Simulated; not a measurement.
Data:

CaO:
```cif
data_Ca2O2
_chemical_formula_sum 'Ca2 O2'
_space_group_name_H-M_alt 'P63/mmc'
_space_group_IT_number 194
_space_group_name_Hall '-P 6c 2c'
_cell_length_a 3.90886
_cell_length_b 3.90886
_cell_length_c 4.68353
_cell_angle_alpha 90.000
_cell_angle_beta 90.000
_cell_angle_gamma 120.000
loop_
_atom_site_label
_atom_site_type_symbol
_atom_site_symmetry_multiplicity
_atom_site_Wyckoff_symbol
_atom_site_fract_x
_atom_site_fract_y
_atom_site_fract_z
_atom_site_occupancy
Ca1 Ca 2 d 0.66667 0.33333 0.25000 1
O1 O 2 c 0.33333 0.66667 0.25000 1
```

This is the LDA-relaxed structure.

### Question
All from plane-wave PAW LDA, unless another level is named. Give the electronic dielectric constant ε∞ (DFPT).

### Answer
3.39 (xx = yy), 3.48 (zz).

### Question
Predict the static dielectric constant ε0 (ions relaxed, cell fixed).

### Answer
7.09 (xx = yy), 12.4 (zz).

Space group P6_3/mmc. The first step of the workflow began from a Materials Project structure, measured or hypothetical; the Crystallography Open Database copy checked does not list it. It is not the phase usual at ambient conditions (space group No. 225). The LDA relaxation kept the symmetry of its start; phonons on a q-mesh show no instability.

Potentials: the later of the program's two PAW sets.
